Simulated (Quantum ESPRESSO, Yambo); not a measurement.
G0W0 results for CdI2 monolayer

```
CdI2
1.0
    4.22075     0.00000     0.00000
   -2.11037     3.65528     0.00000
    0.00000     0.00000    16.40000
Cd I
1 2
Direct
  0.00000   0.00000   0.00000
  0.33333   0.66667   0.89632
  0.66667   0.33333   0.10368
```

The layer was cut from Materials Project entry mp-570437 and relaxed with PBEsol in a cell 16.4 Å high, with the Coulomb interaction truncated along z.

Starting point: norm-conserving PBEsol (Quantum ESPRESSO, 102 Ry, without SOC). G0W0 in Yambo: 6×6×1 Γ-centred k mesh, bands 5 to 126 and a 6 Ry block in the screening, 126 bands in G with the Bruneval-Gonze terminator, plasmon pole fitted at 27.2 eV, slab-truncated Coulomb interaction, stochastic integration of W near q = 0.

- PBEsol gap along the band path: 2.45 eV
- PBEsol gap between the mesh's edge points (Γ → M): 2.46 eV
- G0W0 gap between the same points: 4.53 eV
- PBEsol smallest direct gap on the mesh (at M): 2.67 eV
- G0W0 direct gap at that point: 4.78 eV

```
k point  band  E PBEsol (eV)  E QP (eV)  shift (eV)     Z
-------  ----  -------------  ---------  ----------  ----
Γ          VB           0.00      -1.00       -1.00  0.79
Γ          CB           2.94       3.96        1.02  0.82
M          VB          -0.21      -1.25       -1.04  0.79
M          CB           2.46       3.53        1.07  0.82
K          VB          -0.62      -1.74       -1.12  0.79
K          CB           3.16       4.32        1.16  0.81
```

Energies count from the PBEsol valence-band maximum.

Nearest settings tried, and what they do to the gap: 82 bands in W, 82 bands in G: +62 meV; 5 Ry block (329 vectors against 463): -25 meV. Not varied: mesh, cell height. So the settings aren't converged at that level.

Without spin-orbit coupling, band edges of such heavy elements can be off by tenths of an eV.

This is a model layer cut from the bulk structure; whether it is stable on its own was not checked.
